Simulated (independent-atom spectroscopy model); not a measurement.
Calculated: refractive index n = 1 − δ + i β from Henke atomic scattering factors, independent atoms; the tables cover 30 eV to 30 keV.

The intended calculation: In₂Pt₂O₇, density 9.689 g/cm³, photon energy 1486.7 eV.

**Question.** The run returned δ = 6.181e-01 and β = 1.534e-01. What was wrong with the input?

**Answer.** The density was typed in kg/m³, 1000 times too large, and δ and β scale with it. The sound input gives δ = 6.181e-04 and β = 1.534e-04. The typed input was:

```yaml
formula: In2Pt2O7
density: 9689   # g/cm3
photon_energy: 1486.7   # eV
```
